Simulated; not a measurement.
Input:

Input:
```yaml
crystal:
  lattice:
    - [-1.9529282358, 1.9529282358, 6.0154090989]
    - [1.9529282358, -1.9529282358, 6.0154090989]
    - [1.9529282358, 1.9529282358, -6.0154090989]
  atoms:
    - { symbol: Ba, position: [0.0, 0.0, 0.0] }
    - { symbol: Ni, position: [0.75, 0.25, 0.5] }
    - { symbol: Ni, position: [0.25, 0.75, 0.5] }
    - { symbol: P, position: [0.6602904813, 0.6602904813, 0.0] }
    - { symbol: P, position: [0.3397095187, 0.3397095187, 0.0] }
kpoints:
  mp_grid: { grid: [15, 15, 15] }
  band_path:
    path:
      - [[0.0, 0.0, 0.0], [0.0, 0.0, 0.5], [0.25, 0.25, 0.25], [0.0, 0.5, 0.0], [0.0, 0.0, 0.0], [0.5, 0.5, -0.5], [0.2763500984, 0.7236499016, -0.2763500984]]  # Γ-X-P-N-Γ-M-S
      - [[-0.2763500984, 0.2763500984, 0.2763500984], [0.0, 0.0, 0.0]]  # S_0-Γ
      - [[0.0, 0.0, 0.5], [-0.0527001968, 0.0527001968, 0.5]]  # X-R
      - [[0.5, 0.5, -0.0527001968], [0.5, 0.5, -0.5]]  # G-M
    npoints: 12
hamiltonian:
  xc: r2scan
  pseudopotentials: { kind: paw }
scf:
  n_extra_bands: 10
  convergence: { dr2_threshold: 0.0000000001 }
  occupations: { method: gaussian, width: 0.05 }
checkpoint: { write: metal.run }
output:
  forces: true
  stress: true
  eigenvalues: true
  cutoff_correction: 700 eV
  dos:
    e_range: [-15.0, 12.0]
    de: 0.05
    nscf_kmesh: { grid: [22, 22, 22] }
    projected: { site_lists: { cell: [Ba, Ni, P] } }
```

Output (shortened):

```
basis.fft_grid_basis auto: the FFT boxes are laid along the combinations [[1, 0, 1], [0, 1, 1], [0, 0, 1]] of the cell's own vectors, 3.906, 3.906 and 6.619 Å …
Pseudopotential: Ba, paw, valence charge 10
Pseudopotential: Ni, paw, valence charge 18
Pseudopotential: P, paw, valence charge 5
Functional definition: r2SCAN
Crystal: 5 atoms, lattice volume = 91.769 Å³
Basis set: ecut = 500 eV, 2325 PW (Γ), FFT grids on a1+a3, a2+a3, a3, exchange–correlation on 120×120×200 points (64 copies of the dense FFT grid, shifted against one another)
Bands: 38, of which v1, the nominal top of the filled ones, is band 28 counted from 1 (27 counted from 0)
Symmetry: 16 space group operations
Space group: I4/mmm (ITA 139), of the structure as read, at distance tolerance 4.5e-5 Å
k-points: 288 of 3375
SCF iter   1: F=—  HF=-19177.682177 eV  |F-HF|=—  |Δ(HF+E_count)|=         —  Δρ=2.83e-2  dr2=7.93e-1  dr2_τ=1.12e-1  ethr=1.77e-3  ⟨swp⟩=9.1  Hψ=59469  notcnv=0  defer=324
preconditioner: auto → Kerker (q_TF=auto, 2.513 Å⁻¹)
SCF iter   2: F=—  HF=-19177.889617 eV  |F-HF|=—  |Δ(HF+E_count)|=   2.07e-1  Δρ=3.27e-2  dr2=6.11e-1  dr2_τ=5.27e-3  ethr=1.42e-3  ⟨swp⟩=2.9  Hψ=20024  notcnv=0  defer=1056
SCF iter   3: F=—  HF=-19177.806202 eV  |F-HF|=—  |Δ(HF+E_count)|=   8.34e-2  Δρ=3.82e-3  dr2=4.28e-2  dr2_τ=2.25e-4  ethr=1.09e-3  ⟨swp⟩=2.0  Hψ=14353  notcnv=0  defer=1056
SCF iter   4: F=—  HF=-19177.797153 eV  |F-HF|=—  |Δ(HF+E_count)|=   9.05e-3  Δρ=3.83e-3  dr2=1.04e-2  dr2_τ=8.60e-5  ethr=7.64e-5  ⟨swp⟩=3.2  Hψ=20750  notcnv=0  defer=1017
SCF iter   5: F=—  HF=-19177.796721 eV  |F-HF|=—  |Δ(HF+E_count)|=   4.31e-4  Δρ=1.06e-3  dr2=2.17e-3  dr2_τ=4.13e-5  ethr=1.86e-5  ⟨swp⟩=2.6  Hψ=16478  notcnv=0  defer=1017
SCF iter   6: F=—  HF=-19177.796366 eV  |F-HF|=—  |Δ(HF+E_count)|=   3.56e-4  Δρ=1.07e-3  dr2=8.40e-4  dr2_τ=4.61e-6  ethr=3.87e-6  ⟨swp⟩=2.0  Hψ=15474  notcnv=0  defer=1017
SCF iter   7: F=—  HF=-19177.796348 eV  |F-HF|=—  |Δ(HF+E_count)|=   1.76e-5  Δρ=7.17e-5  dr2=4.84e-6  dr2_τ=2.54e-7  ethr=1.50e-6  ⟨swp⟩=2.0  Hψ=13414  notcnv=0  defer=1017
SCF iter   8: F=—  HF=-19177.796349 eV  |F-HF|=—  |Δ(HF+E_count)|=   1.01e-6  Δρ=8.47e-5  dr2=4.93e-6  dr2_τ=2.20e-8  ethr=8.64e-9  ⟨swp⟩=2.5  Hψ=18000  notcnv=0  defer=1017
SCF iter  14: F=-19177.796349 eV  HF=-19177.796349 eV  |F-HF|=0.00e0  |Δ(HF+E_count)|=  2.18e-11  Δρ=9.11e-8  dr2=5.80e-12  dr2_τ=1.21e-13  ethr=1.00e-12  ⟨swp⟩=13.9  Hψ=71473  notcnv=0
SCF 1 converged in 14 iterations: F = -19177.796349 eV  dr2 = 5.80e-12
NSCF: frozen V_eff on 112 k-points
NSCF: frozen V_eff on 834 k-points
SCF converged after 14 iterations
Free energy (F): -19177.796349 eV
Harris-Foulkes:  -19177.796349 eV  (|F-HF|=0.00e0)
Internal energy: -19177.791845 eV  (E = F + TS)
E sigma→0 (E₀):  -19177.794097 eV
Entropy (-TS):   -0.004504 eV (-0.901 meV/atom)
Estimated correction to a cutoff of 700 eV: -0.006077 eV
Fermi energy:    11.888307 eV
--- Per-component energies (eV) ---
  E_band       = -827.294752
  E_kinetic    = 881.420734
  E_local      = -11751.295428  (includes V_loc(G=0)·N_el)
  E_nonlocal   = 1405.566085
  E_hartree    = 5151.088612
  E_xc         = -434.744050
  E_vxc        = -516.522073  (∫ρ·V_xc dr)
  E_paw        = -9695.353367  (= ΣΔE_a)
  E_vpaw       = -1179.330832  (= ΣTr[D̂ρ^β])
  E_aug_tail   = 0.000453  (compensation charges beyond the density's cutoff)
  E_vtau       = 30.688843  (kinetic-family band-sum trace: ∫τ·v_τ [+ j·A + Jᵃ·Aᵃ] dr)
  E_ewald      = -4733.763479
  E_core_change = -0.711406  (= ΣΔE_core)
  E_smearing   = -0.004504  (= −TS)
  E_closure    =  0.000000  (closes the sum)
  Σ components = -19177.796349   (vs F -19177.796349, Δ=0.00e0)
  [band-id]    e_kinetic+e_local+e_nonlocal+2·e_hartree+e_vxc+e_vpaw+e_augmentation_tail+e_vtau = -827.294994   (vs E_band -827.294752, Δ=-2.43e-4)
--- Forces (eV/Å), atoms counted from 1 ---
  atom   1  Ba     0.00000000     0.00000000     0.00000000
  atom   2  Ni     0.00000000     0.00000000     0.00000000
  atom   3  Ni     0.00000000     0.00000000     0.00000000
  atom   4  P      0.00000000     0.00000000    -0.00004380
  atom   5  P      0.00000000     0.00000000     0.00004380
  max |Σ_I F_I| component: 6.51e-19 eV/Å
--- Stress (GPa, compression-positive) ---
        0.003912       0.000000       0.000000
        0.000000       0.003912       0.000000
        0.000000       0.000000      -0.001823
  P = ⅓ Tr σ = 0.0020 GPa (0.020 kbar)
--- Band table (eV; the first three rows and the last of 288) ---
  k-point 0: bands = ["-95.3519", "-95.3465", "-54.3306", "-54.3306", "-54.2944", "-54.2944", "-54.2240", "-54.2169", "-16.9997", "-2.1469", "-1.5444", "-1.5444", "-1.2543", "1.3445", "6.4187", "7.5911", "7.6265", "7.6265", "7.9541", "7.9541", "8.2909", …
  k-point 1: bands = ["-95.3518", "-95.3466", "-54.3307", "-54.3288", "-54.2962", "-54.2943", "-54.2238", "-54.2170", "-16.9930", "-2.1202", "-1.7016", "-1.5789", "-1.0632", "1.3029", "6.5062", "7.5260", "7.6087", "7.6491", "7.7882", "7.9977", "8.3431", …
  k-point 2: bands = ["-95.3515", "-95.3470", "-54.3312", "-54.3240", "-54.3011", "-54.2939", "-54.2234", "-54.2174", "-16.9741", "-2.0461", "-1.9149", "-1.6746", "-0.7429", "1.1956", "6.6629", "7.3508", "7.3518", "7.6790", "7.7142", "8.0816", "8.4578", …
  k-point 287: bands = ["-95.3519", "-95.3466", "-54.3302", "-54.3301", "-54.2948", "-54.2948", "-54.2239", "-54.2169", "-16.9954", "-2.6023", "-1.6052", "-1.5401", "-0.1903", "0.7766", "6.6797", "7.3036", "7.4981", "7.6598", "8.0059", "8.0576", "8.3153", …
```

Cost: very roughly 4 core-minutes on shared cores.

The workflow started from a Materials Project entry (that database holds measured and hypothetical structures alike); the Crystallography Open Database copy checked does not list it. Its standing as an ambient phase is unchecked. The cell was relaxed with r²SCAN under the symmetry of its start; whether a distortion lowers the energy is not shown. The run is not spin-polarised. Scalar-relativistic: spin–orbit coupling is off unless named, which matters more the heavier the elements.

Potentials: the later of the program's two PAW sets.

The program is a plane-wave DFT code.
